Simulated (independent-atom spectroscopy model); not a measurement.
Simulated for a thin foil from relativistic binary-encounter-Bethe cross sections with tabulated yields, Coster-Kronig feeding and branching; no absorption or detector response. Only a fixed set of main lines is modelled (Kα, Kβ; from Sc Lℓ, Lη, Lα, Lβ1-4,6,15, Lγ1-3; from Gd Mα and Mβ, which are rough), and Siegbahn partners within 80 eV are merged at their weighted mean. Lines under 0.5 % are left out. Conditions: 200 keV beam, spectrum up to 20 keV.

Q: Every element of the compound shows at least one peak. Which elements are present, and in what ratio?

| energy (keV) | relative intensity |
| --- | --- |
| 2.307 | 72.8 |
| 2.464 | 4.5 |
| 2.767 | 3.7 |
| 2.957 | 1.1 |
| 3.133 | 100.0 |
| 3.317 | 38.7 |
| 3.335 | 0.68 |
| 3.389 | 9.8 |
| 3.430 | 0.72 |
| 3.528 | 10.1 |
| 3.718 | 4.0 |
| 3.768 | 18.0 |
| 3.951 | 1.8 |
| 4.029 | 8.1 |
| 4.101 | 3.3 |
| 4.302 | 2.4 |
| 4.572 | 1.1 |
| 4.829 | 0.69 |

In this model the signal per atom, relative to the largest, is 0.910 for the peak at 2.307, 1.00 for the peak at 3.133, 0.898 for the peak at 3.768.

A: Cd₅TeS₄. Assignments: 2.307 S Kα1,2, 2.464 S Kβ1,3, 2.767 Cd Lℓ, 2.957 Cd Lη, 3.133 Cd Lα1,2, 3.317 Cd Lβ1, 3.335 Te Lℓ, 3.389 Cd Lβ3,4, 3.430 Cd Lβ6, 3.528 Cd Lβ2,15, 3.718 Cd Lγ1, 3.768 Te Lα1,2, 3.951 Cd Lγ2,3, 4.029 Te Lβ1, 4.101 Te Lβ3,4, 4.302 Te Lβ2,15, 4.572 Te Lγ1, 4.829 Te Lγ2,3. Intensity over signal per atom gives S 72.8/0.910 ≈ 80, Cd 100.0/1.00 ≈ 100, Te 18.0/0.898 ≈ 20, in the ratio 4 : 5 : 1.
